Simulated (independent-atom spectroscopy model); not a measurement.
Calculated for a thin film: kinematic factor at the mean atomic weight, Rutherford cross section in the laboratory frame with L'Ecuyer screening, area = atoms × cross section. Energy loss, isotope splitting and nuclear resonances are left out, resolution is ideal, and atoms about as light as the ion give no peak. Conditions: 0.3 MeV ¹H ions, scattering angle 170°.

Question: Which composition gives this spectrum?

| energy (keV) | relative intensity |
| --- | --- |
| 279.3 | 8.5 |
| 287.1 | 100.0 |
| 290.3 | 96.7 |

In this model the signal per atom, relative to the largest, is 0.265 for the peak at 279.3, 0.621 for the peak at 287.1, 1.00 for the peak at 290.3.

A. Zr₅FeSb₃
B. Zr₆FeSb₂
C. Zr₁₀FeSb₆
D. Zr₁₀Fe₂Sb₃

Answer: A. Assignments: 279.3 Fe, 287.1 Zr, 290.3 Sb. Intensity over signal per atom gives Fe 8.5/0.265 ≈ 32, Zr 100.0/0.621 ≈ 160, Sb 96.7/1.00 ≈ 97, in the ratio 1 : 5 : 3.
